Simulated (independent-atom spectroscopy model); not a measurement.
# X-ray reflectivity of Pd / Al₂O₃

Calculated: specular X-ray reflectivity by Parratt recursion with Névot-Croce roughness and Henke factors; no beam divergence or background; θ is the grazing angle of incidence, not 2θ. Photon energy 6930.3 eV; layers from the top.

| layer | density (g/cm³) | thickness (nm) | roughness of its top (nm) |
| --- | --- | --- | --- |
| Pd | 11.25 | 56.1 | 0.93 |
| Al₂O₃ | 3.95 | substrate | 0.85 |

| θ (°) | log₁₀ R |
| --- | --- |
| 0.07 | -0.01 |
| 0.09 | -0.02 |
| 0.11 | -0.02 |
| 0.13 | -0.03 |
| 0.15 | -0.03 |
| 0.17 | -0.04 |
| 0.19 | -0.04 |
| 0.21 | -0.05 |
| 0.23 | -0.05 |
| 0.25 | -0.06 |
| 0.27 | -0.06 |
| 0.29 | -0.07 |
| 0.31 | -0.08 |
| 0.33 | -0.08 |
| 0.35 | -0.09 |
| 0.37 | -0.10 |
| 0.39 | -0.11 |
| 0.41 | -0.13 |
| 0.43 | -0.15 |
| 0.45 | -0.17 |
| 0.47 | -0.20 |
| 0.49 | -0.25 |
| 0.51 | -0.33 |
| 0.53 | -0.46 |
| 0.55 | -0.64 |
| 0.57 | -0.79 |
| 0.59 | -0.96 |
| 0.61 | -1.06 |
| 0.63 | -1.21 |
| 0.65 | -1.32 |
| 0.67 | -1.37 |
| 0.69 | -1.55 |
| 0.71 | -1.61 |
| 0.73 | -1.62 |
| 0.75 | -1.82 |
| 0.77 | -1.91 |
| 0.79 | -1.84 |
| 0.81 | -1.99 |
| 0.83 | -2.21 |
| 0.85 | -2.11 |
| 0.87 | -2.11 |
| 0.89 | -2.37 |
| 0.91 | -2.47 |
| 0.93 | -2.32 |
| 0.95 | -2.40 |
| 0.97 | -2.71 |
| 0.99 | -2.70 |
| 1.01 | -2.54 |
| 1.03 | -2.67 |
| 1.05 | -3.01 |
| 1.07 | -2.93 |
| 1.09 | -2.76 |
| 1.11 | -2.90 |
| 1.13 | -3.28 |
| 1.15 | -3.19 |
| 1.17 | -2.99 |
| 1.19 | -3.12 |
| 1.21 | -3.53 |
| 1.23 | -3.47 |
| 1.25 | -3.22 |

The reflectivity stays below one half from 0.51° on. Away from its ends the grid shows 7 minima deeper than 0.02 in log₁₀ R, and log₁₀ R is -3.2 at 1.25°.
